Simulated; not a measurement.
Input and command of a plane-wave DFT calculation:

```yaml
crystal:
  lattice:
    - [6.3947990824, 0.0, 0.0]
    - [0.0, 6.3947990824, 0.0]
    - [0.0, 0.0, 6.3947990824]
  atoms:
    - { symbol: Ba, position: [0.5, 0.0, 0.0] }
    - { symbol: Ba, position: [0.0, 0.5, 0.0] }
    - { symbol: Ba, position: [0.0, 0.0, 0.5] }
    - { symbol: Sr, position: [0.0, 0.0, 0.0] }
basis:
  ecutwfc: 420
kpoints:
  mp_grid: { grid: [4, 4, 4] }
hamiltonian:
  xc: pbe
scf:
  occupations: { method: gaussian, width: 0.1 }
  lower_state_search: "off"
output:
  forces: true
  stress: true
  eigenvalues: true
```

```bash
dft run input.yaml --threads 1 --pin off --max-ram 2560MiB --backend cpu --events-out ev --progress --plain --runs-dir out
```

Processor: AMD EPYC 7R43 64-Core Processor (Zen 3), 1 thread, on a host shared with other jobs.

**Question.** Estimate time, memory and problem size.

**Answer.** About 8.7 s on 1 thread of AMD EPYC 7R43 64-Core Processor (Zen 3), with other jobs on the host, peak memory 0.48 GiB. It solves 24 bands at 10 k points (the mesh reduced by the symmetry that the task leaves, which can be less than the crystal's) with about 5137 plane waves, in 8 SCF iterations.
